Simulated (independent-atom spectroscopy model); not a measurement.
## Electron backscattering and penetration of Cs₂CoCl₄

Material: Cs₂CoCl₄, density 3.303 g/cm³ (from a DFT-relaxed cell). Monte Carlo simulation with 6000 electron tracks, free-atom Dirac elastic cross sections and the Joy-Luo stopping power; no straggling, secondaries or channelling.

Input settings:

```yaml
task: "sem"
elements: ["Cs", "Co", "Cl"]
counts: [2, 1, 4]
density: 3.303   # g/cm^3
beam_energy: [3, 30, 50]   # keV
tilt: 70   # deg
```

Beam tilt 70° from the normal.

| beam (keV) | backscatter coefficient | mean exit energy / beam energy | depth holding 99 % of tracks (nm) | median deposition depth (nm) | radius holding 90 % of exits (nm) |
| --- | --- | --- | --- | --- | --- |
| 3 | 0.58 | 0.79 | 120 | 27 | 75 |
| 30 | 0.61 | 0.84 | 4900 | 1200 | 2800 |
| 50 | 0.63 | 0.84 | 11000 | 2900 | 6600 |

Run: 1.4 s of CPU time on 1 thread of Intel(R) Xeon(R) Processor @ 2.60GHz (shared host), peak memory 0.87 GiB.
